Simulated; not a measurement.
InPd:
Space group Pm-3m (No. 221); a = b = c = 3.267 Å, α = β = γ = 90.00°

```tsv
atom	site	symmetry	x	y	z
In	1a	m-3m	0.0000	0.0000	0.0000
Pd	1b	m-3m	0.5000	0.5000	0.5000
```

Relaxed with r²SCAN.

Task: Decompose the optical modes at the zone centre into irreducible representations, and say which are infrared and Raman allowed.

Result: Point group m-3m: Γ_opt = T1u. Infrared: T1u. Raman: none.

Task: Assign frequencies (DFPT, plane-wave PAW r²SCAN).

Result: T1u 139 cm⁻¹.

Symmetry was held in the r²SCAN relaxation; of distortions, only those at the zone centre were tested. The run is not spin-polarised. As this level gives no gap, phonon frequencies hold no LO–TO term and depend on the k-mesh and smearing (Fermi–Dirac, 0.1 eV here).

Potentials: the later of the program's two PAW sets.
